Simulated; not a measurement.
ZrGeTe in space group P4/nmm (No. 129; Zr on 2c, Ge on 2a, Te on 2c), plane-wave PAW PBE, all energies at zero smearing, with the estimated change up to a 700 eV cutoff added, with one set of potentials and settings (totals compare only within such a set). Cell of 6 atoms (2 Zr, 2 Ge, 2 Te): -30922.339 eV.

| element | reference phase | E (eV/atom) |
|---|---|---|
| Zr | P6_3/mmc, 2 atoms in the cell | -4183.8362 |
| Ge | Fd-3m, 2 atoms in the cell | -4294.9847 |
| Te | P3_221, 3 atoms in the cell | -6979.9590 |

Formation energy per atom, worked out: (-30922.339 − 2×(-4183.8362) − 2×(-4294.9847) − 2×(-6979.9590))/6 = -0.797 eV/atom (-77 kJ per mol of atoms), at 0 K, without zero-point energy or fitted corrections.

The workflow started from a Materials Project entry (that database holds measured and hypothetical structures alike); the Crystallography Open Database files this formula in space group No. 129, but the cells were not matched. Its standing as an ambient phase is unchecked. The PBE relaxation kept the symmetry of its start; whether a distortion lowers the energy is not shown. No spin polarisation was allowed. A crystal of weakly bound layers computed without a dispersion correction: the cell and the soft elastic constants depend strongly on that. The references are the lowest solids computed at this level, not always the standard phases. Scalar-relativistic: spin–orbit coupling is off unless named, which matters more the heavier the elements.

Potentials: the later of the program's two PAW sets.
